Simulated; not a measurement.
ZrAg:
```cif
data_Ag4Zr4
_chemical_formula_sum 'Ag4 Zr4'
_space_group_name_H-M_alt 'Fm-3m'
_space_group_IT_number 225
_space_group_name_Hall '-F 4 2 3'
_cell_length_a 5.58438
_cell_length_b 5.58438
_cell_length_c 5.58438
_cell_angle_alpha 90.000
_cell_angle_beta 90.000
_cell_angle_gamma 90.000
loop_
_atom_site_label
_atom_site_type_symbol
_atom_site_symmetry_multiplicity
_atom_site_Wyckoff_symbol
_atom_site_fract_x
_atom_site_fract_y
_atom_site_fract_z
_atom_site_occupancy
Ag1 Ag 4 a 0.00000 0.00000 0.00000 1
Zr1 Zr 4 b 0.50000 0.50000 0.50000 1
```
(The calculation used a cell of 2 atoms; values per cell refer to that cell.)

Relaxed with PBEsol.

Problem. Which orbitals make up the states near the Fermi level in DFT-PBEsol with PAW potentials?

Solution. Within 0.5 eV of the Fermi level: Zr 4d 82 %, Ag 4d 6 %, outside the projected shells 8 %. Projections are on Löwdin-orthogonalised atomic valence shells; empty p or d shells of many metals are not among them.

Problem. Tabulate the density of states.

Solution. States/eV per cell of 2 atoms, in 0.25 eV bins, energy from the Fermi level.

```tsv
E (eV)	total	Ag 4d	Zr 4d	Zr 5s
-6.70	0.00	0.00	0.00	0.00
-6.45	0.07	0.00	0.00	0.03
-6.20	0.43	0.22	0.05	0.08
-5.95	3.45	2.73	0.43	0.15
-5.70	12.52	11.09	0.85	0.34
-5.45	11.21	10.38	0.45	0.15
-5.20	8.21	7.74	0.18	0.11
-4.95	5.15	4.94	0.03	0.08
-4.70	0.31	0.09	0.01	0.10
-4.45	0.35	0.08	0.02	0.12
-4.20	0.41	0.08	0.03	0.14
-3.95	0.49	0.08	0.06	0.15
-3.70	0.69	0.09	0.15	0.18
-3.45	1.10	0.08	0.42	0.19
-3.20	1.11	0.06	0.45	0.18
-2.95	1.28	0.06	0.57	0.15
-2.70	1.14	0.06	0.48	0.10
-2.45	0.06	0.00	0.03	0.00
-2.20	0.15	0.01	0.06	0.02
-1.95	0.49	0.03	0.22	0.08
-1.70	0.72	0.04	0.41	0.14
-1.45	1.01	0.04	0.63	0.20
-1.20	1.27	0.05	0.83	0.23
-0.95	1.47	0.04	0.91	0.25
-0.70	1.26	0.04	0.68	0.11
-0.45	1.19	0.06	0.89	0.03
-0.20	3.51	0.19	2.76	0.02
0.05	3.01	0.18	2.52	0.02
0.30	3.17	0.20	2.67	0.03
0.55	2.20	0.17	1.85	0.02
0.80	1.50	0.10	1.27	0.01
1.05	1.34	0.08	1.14	0.01
1.30	1.22	0.08	1.05	0.01
1.55	1.53	0.08	1.37	0.01
1.80	2.19	0.08	2.00	0.01
2.05	3.13	0.05	2.92	0.02
2.30	2.79	0.06	2.55	0.05
2.55	3.61	0.11	2.92	0.30
2.80	2.15	0.10	1.55	0.16
3.05	0.87	0.04	0.55	0.06
3.30	0.92	0.01	0.38	0.33
3.55	1.42	0.02	0.50	0.46
3.80	1.02	0.01	0.28	0.27
4.05	0.75	0.01	0.19	0.19
4.30	0.65	0.01	0.15	0.15
4.55	0.59	0.01	0.12	0.13
4.80	0.62	0.01	0.12	0.14
```

The start of the workflow was typed in or built on a structure type; neither database checked (COD, Materials Project) lists it. COD files the formula under space group No. 129, so this cell is another polymorph or a model. Its standing as an ambient phase is unchecked. Symmetry was held in the PBEsol relaxation. At this level the phase is mechanically unstable. No spin polarisation was allowed. Its formation energy is positive at this level, so the cell may be metastable or incomplete. Scalar-relativistic: spin–orbit coupling is off unless named, which matters more the heavier the elements.

Potentials: the earlier of the program's two PAW sets. The files were generated under PBE; for other functionals the program regenerates the frozen cores, and for LDA and PBEsol the local potential too.
